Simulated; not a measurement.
Ag:
```xyz
4
Lattice="2.8205 0.0000 0.0000 -1.4103 2.4426 0.0000 0.0000 0.0000 9.3012" Properties=species:S:1:pos:R:3 pbc="T T T"
Ag     0.0000     0.0000     0.0000
Ag     0.0000     0.0000     4.6506
Ag     0.0000     1.6284     2.3253
Ag     1.4103     0.8142     6.9759
```

Relaxed with LDA. Special points in fractions of this cell's reciprocal vectors: Γ (0.000, 0.000, 0.000); M (0.500, 0.000, 0.000); K (0.333, 0.333, 0.000); A (0.000, 0.000, 0.500); L (0.500, 0.000, 0.500); H (0.333, 0.333, 0.500).

Question: List the band energies nearest the Fermi level at these points for the unnamed program at the LDA level (PAW).

Answer: In eV from the Fermi level; about four levels below and three above (degenerate sets whole), none deeper than 8.9 eV; points with the same levels are listed once.

| k | below | above |
|---|---|---|
| Γ | -3.56 -3.56 -3.12 -3.12 -0.83 | 3.63 11.20 11.23 |
| M | -2.90 -2.88 -2.87 -0.48 | 0.45 0.97 1.49 |
| K | -3.38 -3.28 -3.28 -3.16 | 3.20 3.20 3.22 |
| A | -3.30 -3.30 -3.30 -3.30 -2.88 -2.88 | 6.51 6.51 15.28 15.28 |
| L | -3.01 -3.01 -2.89 -2.89 | 0.06 0.06 1.31 1.31 |
| H | -3.27 -3.27 -3.13 -3.13 | 3.54 3.54 3.55 3.55 |

Space group P6_3/mmc (dhcp (α-La type)). The workflow started from a Materials Project entry (that database holds measured and hypothetical structures alike); the Crystallography Open Database files this formula in space group No. 194, but the cells were not matched. It is not the phase usual at ambient conditions (space group No. 225). The LDA relaxation kept the symmetry of its start; whether a distortion lowers the energy is not shown. The run is not spin-polarised. The Fermi level depends on the k-mesh (18.42 eV on 17×17×5, 18.31 eV on 25×25×7), so all levels together are uncertain by about 0.1 eV against it, and the side on which the level nearest to it at L falls is not settled. Scalar-relativistic: spin–orbit coupling is off unless named, which matters more the heavier the elements.

Potentials: the earlier of the program's two PAW sets. The files were generated under PBE; for other functionals the program regenerates the frozen cores, and for LDA and PBEsol the local potential too.
